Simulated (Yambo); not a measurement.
Yambo run on GaSb (wurtzite, space group P6_3mc, No. 186). The wavefunctions are PBE (stringent potentials; pw.x of Quantum ESPRESSO, ONCV potentials, without SOC) ones on a 3×3×2 mesh (44 occupied bands); a = 4.3090 Å, b = 4.3090 Å, c = 7.0921 Å, α = 90.00°, β = 90.00°, γ = 120.00°.

Yambo input:

```
rim_cut
gw0
dyson
el_el_corr
HF_and_locXC
ppa
em1d
RandQpts= 1000000
RandGvec= 1 Ry
EXXRLvcs= 114 Ry
VXCRLvcs= 456 Ry
Chimod= "HARTREE"
% BndsRnXp
 17 | 397 |
%
NGsBlkXp= 7 Ry
% LongDrXp
 1.0 | 1.0 | 1.0 |
%
PPAPntXp= 27.2114 eV
% GbndRnge
 1 | 397 |
%
GTermKind= "BG"
DysSolver= "n"
ExtendOut
% QPkrange
 1 | 1 | 44 | 45 |
%
```

k points by index: 1 = Γ.

Table of the .qp output:

```
#    K-point    Band    Eo [eV]    E [eV]    E-Eo [eV]    Vxc [eV]    Vnlxc [eV]    Sc|Eo [eV]    Sc|E [eV]    dSc/dw|Eo [eV]    Re(Z)    Im(Z)
#
    1    44    0.000000    -0.460916    -0.460916    -13.29000    -14.66311    0.799740    0.912187    -6.637758    0.803900    -0.001252
    1    45    0.071223    0.322446    0.251222    -14.63996    -10.64601    -3.680645    -3.742731    -6.722687    0.801888    -0.001249
```
(The two width columns are left out.) Convergence of these settings isn't established.

Geometry relaxed with PBEsol.

This is not the ordinary phase of the substance; no match was found in the copy of COD used, and its stability was not checked.
